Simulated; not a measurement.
AlPd (CsCl type), relaxed with PBE (plane waves, PAW): a = b = c = 3.076 Å, α = β = γ = 90.00°.

| Item | Result |
|---|---|
| ΔH_f (eV/atom) | -0.86 |
| B₀ by P(V) fit (GPa) | 154 |

### Question
The same phase is relaxed and computed with PBEsol in the same code. What are the cell and these values now?

### Answer
a = b = c = 3.0417 Å, α = β = γ = 90.00°.

ΔH_f (eV/atom): -0.90
B₀ by P(V) fit (GPa): 170

Built on a structure type that need not be the filed one of that space group: AlPd, CsCl type. Standing as an ambient phase not checked: AlPd, CsCl type. All cells were relaxed under the symmetry of their starts (and spin orders); stability against distortions was not tested throughout. Named crystals with no word on spin ran without spin polarisation. Spin–orbit coupling is left out wherever it is not named.

Potentials: the earlier of the program's two PAW sets. The files were generated under PBE; for other functionals the program regenerates the frozen cores, and for LDA and PBEsol the local potential too.

The program is a plane-wave DFT code.

Formation energies count from the lowest solids of the elements computed at the same level, not from gases.
